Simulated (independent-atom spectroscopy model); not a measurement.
**Electron backscattering and penetration of Na₂MgAlF₇**

Material: Na₂MgAlF₇, density 2.837 g/cm³ (from a DFT-relaxed cell). Monte Carlo simulation with 6000 electron tracks, free-atom Dirac elastic cross sections and the Joy-Luo stopping power; no straggling, secondaries or channelling.

Input settings:

```yaml
task: "sem"
elements: ["Na", "Mg", "Al", "F"]
counts: [2, 1, 1, 7]
density: 2.837   # g/cm^3
beam_energy: [3, 7, 50]   # keV
tilt: 70   # deg
```

Beam tilt 70° from the normal.

| beam (keV) | backscatter coefficient | mean exit energy / beam energy | depth holding 99 % of tracks (nm) | median deposition depth (nm) | radius holding 90 % of exits (nm) |
| --- | --- | --- | --- | --- | --- |
| 3 | 0.43 | 0.72 | 100 | 24 | 81 |
| 7 | 0.44 | 0.73 | 430 | 100 | 340 |
| 50 | 0.43 | 0.73 | 13000 | 3300 | 10000 |

Run: 0.89 s of CPU time on 1 thread of Intel(R) Xeon(R) Processor @ 2.60GHz (shared host), peak memory 0.87 GiB.
